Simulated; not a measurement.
Is this Fe2Pt3 stable against decomposition?

Method: DFT PBE, scalar-relativistic, plane waves, PAW. Settings: cutoff 420 eV, Γ-centred meshes spaced at most about 0.3 Å⁻¹, and about 0.25 Å⁻¹ or finer for metals (2π included), Gaussian smearing. Spin is collinear.

Formation energies are uncorrected and refer to the elements' standard structures at the same level.

These are static total energies at zero pressure. The k mesh leaves some 4 meV/atom of noise in the energy of each metallic cell. Spin–orbit coupling, which can matter for Pt, is left out. The magnetic state reached may not be the lowest.

The competitors are the elements and 4 reference phases of this chemical system (from databases or known types: Fe2Pt, Fe3Pt, FePt, FePt3), relaxed at the same level; other known phases may be missing.

The candidate was reached from: a relaxed cell, shaken at random and relaxed again.

```
CELL_PARAMETERS angstrom
4.29331 -1.93952 0.00000
4.29331 1.93952 0.00000
-4.14080 0.00000 4.33750
ATOMIC_POSITIONS crystal
Fe 0.40784 0.40784 0.70856
Fe 0.59216 0.59216 0.29145
Pt 0.00000 0.00000 0.50000
Pt 0.79938 0.79938 0.88503
Pt 0.20062 0.20062 0.11497
```

Question: Is it stable, and against what?

Answer: Not stable. Its formation energy is -0.187 eV/atom. The lowest competing mixture at this composition is this:

| phase | space group | source | share of atoms | ΔE_f (eV/atom) |
| --- | --- | --- | --- | --- |
| FePt | P4/mmm (No. 123) | COD | 0.6000 | -0.229 |
| FePt3 | Pm-3m (No. 221) | COD | 0.4000 | -0.194 |

The mixture lies at -0.215 eV/atom, and the candidate lies 28 meV/atom above it. The candidate matches no cell in the subsets of the Crystallography Open Database and the Materials Project at hand. Such a margin is small enough for a metastable phase. Whether it is a true minimum wasn't tested by phonons. It carries parallel moments up to 3.0 μB.
